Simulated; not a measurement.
The following input was run with an electronic-structure code.

```yaml
crystal:
  lattice:
    - [4.4104692716, 0.0, 0.0]
    - [0.0, 4.4104692716, 0.0]
    - [0.0, 0.0, 4.4104692716]
  atoms:
    - { symbol: Zn, position: [0.0, 0.0, 0.0] }
    - { symbol: Ge, position: [0.0, 0.5, 0.5] }
    - { symbol: Ge, position: [0.5, 0.0, 0.5] }
    - { symbol: Ge, position: [0.5, 0.5, 0.0] }
basis:
  ecutwfc: 420
kpoints:
  mp_grid: { grid: [10, 10, 10] }
hamiltonian:
  xc: pbe
scf:
  occupations: { method: gaussian, width: 0.1 }
output:
  forces: true
  stress: true
  eigenvalues: true
```

Command:
```bash
dft run input.yaml --threads 1 --pin off --max-ram 1331MiB --backend cpu --events-out ev --progress --plain --runs-dir out
```

Level of theory: DFT PBE, scalar-relativistic, plane waves, PAW.

Abridged output (final results; tables in files aren't shown):

```
SCF 1 converged in 7 iterations: F = -16202.604122 eV  dr2 = 6.05e-8
SCF converged after 7 iterations
Free energy (F): -16202.604122 eV
Harris-Foulkes:  -16202.604123 eV  (|F-HF|=7.91e-8)
Internal energy: -16202.593662 eV  (E = F + TS)
E sigma→0 (E₀):  -16202.598892 eV
Entropy (-TS):   -0.010461 eV (-2.615 meV/atom)
Fermi energy:    8.668635 eV
--- Per-component energies (eV) ---
  E_band       = -410.141374
  E_kinetic    = 453.913324
  E_local      = -8453.725425  (includes V_loc(G=0)·N_el)
  E_nonlocal   = 1856.001085
  E_hartree    = 3642.422026
  E_xc         = -359.848508
  E_vxc        = -239.744531  (∫ρ·V_xc dr)
  E_paw        = -7874.107708  (= ΣΔE_a)
  E_vpaw       = -1311.412178  (= ΣTr[D̂ρ^β])
  E_aug_tail   = 0.000505  (compensation charges beyond the density's cutoff)
  E_ewald      = -5467.248962
  E_smearing   = -0.010461  (= −TS)
--- Forces (eV/Å), atoms counted from 1 ---
  atom   1  Zn     0.00000000     0.00000000     0.00000000
  atom   2  Ge     0.00000000     0.00000000     0.00000000
  atom   3  Ge     0.00000000     0.00000000     0.00000000
  atom   4  Ge     0.00000000     0.00000000     0.00000000
--- Stress (GPa, compression-positive) ---
       -6.638294       0.000000       0.000000
        0.000000      -6.638294       0.000000
        0.000000       0.000000      -6.638294
  P = ⅓ Tr σ = -6.6383 GPa (-66.383 kbar)
--- Band table (eV; the first three rows and the last of 56) ---
  k-point 0: bands = ["-16.0953", "-16.0953", "-16.0953", "-16.0851", "-16.0656", "-16.0656", "-16.0431", "-16.0431", "-16.0431", "-16.0268", "-16.0268", "-16.0127", "-16.0004", "-16.0004", "-16.0004", "-2.8673", "1.4937", "1.4937", "1.7174", "1.7174", "1.7174", "3.2598", "3.2598", "5.5628", "5.5628", "5.5628", "7.2262", "11.1887", "11.1887", "11.1887", "12.6935", "12.6935", "12.6935"]
  k-point 1: bands = ["-16.0950", "-16.0931", "-16.0931", "-16.0837", "-16.0654", "-16.0643", "-16.0434", "-16.0432", "-16.0432", "-16.0279", "-16.0268", "-16.0138", "-16.0027", "-16.0027", "-16.0004", "-2.7959", "1.4603", "1.5081", "1.7113", "1.7113", "1.7176", "2.8490", "3.2663", "5.6469", "5.6469", "5.7203", "7.6864", "10.8896", "10.9935", "10.9935", "12.1881", "12.4905", "12.4905"]
  k-point 2: bands = ["-16.0942", "-16.0869", "-16.0869", "-16.0799", "-16.0650", "-16.0609", "-16.0442", "-16.0433", "-16.0433", "-16.0312", "-16.0267", "-16.0168", "-16.0094", "-16.0094", "-16.0004", "-2.5838", "1.2567", "1.5462", "1.6955", "1.6955", "1.7182", "2.1649", "3.2845", "5.8951", "5.8951", "5.9750", "8.8131", "10.2733", "10.3313", "10.3313", "11.2728", "12.4116", "12.4116"]
  k-point 55: bands = ["-16.0714", "-16.0714", "-16.0714", "-16.0711", "-16.0711", "-16.0711", "-16.0709", "-16.0359", "-16.0359", "-16.0321", "-16.0321", "-16.0321", "-16.0091", "-16.0091", "-16.0091", "0.6630", "0.6630", "0.6630", "1.7533", "1.7533", "2.1817", "2.1817", "2.1817", "3.8807", "4.6756", "4.6756", "4.6756", "5.7970", "14.7090", "14.7090", "14.8051", "14.8051", "14.8051"]
```

The run converged.

The PBE single point behind this (4 atoms in its input) took 4.5 s of wall time on one thread (processor not recorded). The program was a development build.
